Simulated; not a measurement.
**Two-dimensional B, first-principles data**

B:
```yaml
crystal:
  lattice:
    - [5.03987, 0.00000, 0.00000]
    - [-2.51994, 4.36466, 0.00000]
    - [0.00000, 0.00000, 26.00000]
  atoms:
    - { symbol: B, position: [0.00000, 0.33154, 0.50000] }
    - { symbol: B, position: [0.00000, 0.66846, 0.50000] }
    - { symbol: B, position: [0.33154, 0.00000, 0.50000] }
    - { symbol: B, position: [0.33154, 0.33154, 0.50000] }
    - { symbol: B, position: [0.33333, 0.66667, 0.50000] }
    - { symbol: B, position: [0.66846, 0.00000, 0.50000] }
    - { symbol: B, position: [0.66667, 0.33333, 0.50000] }
    - { symbol: B, position: [0.66846, 0.66846, 0.50000] }
```
Free-standing layer in the xy plane with vacuum along z and no interaction between images.

Method: r²SCAN+D4 in a plane-wave PAW code. Lattice and atoms are relaxed at this level; other levels are named.

### Structure

```
Item                                        Result
-------------------------------------  -----------
In-plane lattice                       a = 5.040 Å
Distance between the outermost nuclei       0.00 Å
```

### Electronic structure

```
Quantity                 Value
--------------------  --------
Electronic character  metallic
Work function          4.13 eV
```

### Phonons

```
Quantity                                           Result
-----------------------------  --------------------------
Highest zone-centre frequency                  1130 cm^-1
Dynamical stability at Γ       unstable, down to 69i cm⁻¹
```

Space group P6/mmm (α boron sheet). The layer was typed in or built on a layer type; whether it exists free-standing was not checked. It is flat by the symmetry kept. The cell was relaxed with r²SCAN+D4 under the symmetry of its start. As this level gives no gap, phonon frequencies hold no LO–TO term and depend on the k-mesh and smearing (Fermi–Dirac, 0.1 eV here).

Potentials: the later of the program's two PAW sets.
